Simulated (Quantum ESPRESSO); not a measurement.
# Quadrupole interaction in CsLiMoO₄

```
CsLiMoO4
1.0
    0.00000     4.19603     4.19603
    4.19603     0.00000     4.19603
    4.19603     4.19603     0.00000
Cs Li Mo O
1 1 1 4
Direct
  0.75000   0.75000   0.75000
  0.50000   0.50000   0.50000
  0.25000   0.25000   0.25000
  0.88637   0.37121   0.37121
  0.37121   0.37121   0.88637
  0.37121   0.88637   0.37121
  0.37121   0.37121   0.37121
```
The cell comes from the Materials Project (a computed structure). It is CsLiMoO4 in F-43m; whether this form has been observed was not checked. Stability against distortions was not tested. Forces on the atoms reach 0.19 eV/Å at this level. The run has no spin polarisation.

Convention: |Vzz| is the largest principal value, η_Q = (Vxx − Vyy)/Vzz, |C_Q| = |eQVzz/h|. Cores are frozen. Against all-electron runs on small test molecules, this scheme's |Vzz| missed by −2 to +6 % on O. The structure is static (0 K, no zero-point motion).

Quadrupole moments taken as inputs (sizes, barn, from the tables of PySCF and pymatgen): ¹³³Cs 0.00343, ⁷Li 0.0401, ⁹⁵Mo 0.022, ¹⁷O 0.0256.

Task: What do the calculations give at each independent site (field gradients by PBE PAW (JTH datasets; density from pw.x of a modified build of Quantum ESPRESSO, gradients reconstructed from it by a script), 22.5 Ha, k-mesh 5×5×5 through Γ)?

Result: 
```tsv
site	site symmetry	Vzz (a.u.)	η_Q	∣C_Q∣ (MHz)
Cs (atom 1)	-43m	0	–	0 (¹³³Cs)
Li (atom 2)	-43m	0	–	0 (⁷Li)
Mo (atom 3)	-43m	0	–	0 (⁹⁵Mo)
O (atoms 4, 5, 6, 7)	3m	0.079	0.00	0.47 (¹⁷O)
```
